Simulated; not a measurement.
PbS (rock salt, Fm-3m) under volume change, PBEsol (plane waves, PAW), shape and atoms relaxed at each volume.

| V (Å³/atom) | E − E(relaxed) (meV/atom) | P (GPa) | gap on the k-mesh (eV) |
|---|---|---|---|
| 23.393 | 44.5 | 6.68 | 0.22 |
| 24.164 | … | … | 0.06 |
| 24.935 | 4.6 | 1.96 | 0.07 |
| 25.706 | 0.0 | 0.01 | 0.19 |
| 26.477 | … | … | … |
| 27.249 | 15.6 | -3.08 | 0.40 |
| 28.020 | 33.4 | -4.29 | 0.49 |

At the two smallest volumes the band edges at L have swapped order. Without spin–orbit coupling the bands then cross between the points of the 8×8×8 mesh, so the gaps listed there are artefacts of the mesh, not true gaps.

### Question
Complete the blanks.

### Answer

- 26.477, E − E(relaxed) (meV/atom): 4.1
- 26.477, P (GPa): -1.66
- 26.477, gap on the k-mesh (eV): 0.30
- 24.164, E − E(relaxed) (meV/atom): 18.9
- 24.164, P (GPa): 4.02

### Question
What does a third-order Birch–Murnaghan fit give for V₀, B₀ and B′?

### Answer
V₀ = 25.70 Å³/atom, B₀ = 58.9 GPa, B′ = 3.9.

The PBEsol relaxation kept the symmetry of its start. Scalar-relativistic: spin–orbit coupling is off unless named, which matters more the heavier the elements.

Potentials: the later of the program's two PAW sets.
